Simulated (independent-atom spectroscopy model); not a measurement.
# SiC: microprobe k-ratios

Material: SiC, density 3.21 g/cm³ (nominal value). Simulated microprobe data: single-scattering Monte Carlo (8000 tracks, Dirac elastic cross sections, Joy-Luo stopping), k-ratios against notional pure-element standards, absorption on the way out, no fluorescence or Coster-Kronig feeding. H to Be give no line. Absorption of lines under 1 keV comes from tables that are poor there, so their k-ratios are uncertain by tens of per cent; lines near an edge of the matrix are ill-defined too.

Beam 10 keV at normal incidence, take-off angle 40°.

```
 line  mass share (%)  k-ratio  k / mass fraction  escaping fraction  mean depth (nm)
Si Kα            70.0    0.662               0.95               0.95              270
 C Kα            30.0   0.0597               0.20               0.12              320
```

Run: 0.45 s of CPU time on 1 thread of Intel(R) Xeon(R) Processor @ 2.60GHz (shared host), peak memory 0.87 GiB. The time includes the standards where they had not yet been cached.
